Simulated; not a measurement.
**Question.** Li (fcc (Cu type), Fm-3m) is relaxed with plane-wave PAW r²SCAN. What lattice parameters of the conventional cell result?

**Answer.** a = 4.377 Å.

The workflow started from a Materials Project entry (that database holds measured and hypothetical structures alike); the Crystallography Open Database files this formula in space group No. 225, but the cells were not matched. It is not the phase usual at ambient conditions (space group No. 229). The r²SCAN relaxation kept the symmetry of its start; whether a distortion lowers the energy is not shown.

Potentials: the later of the program's two PAW sets.
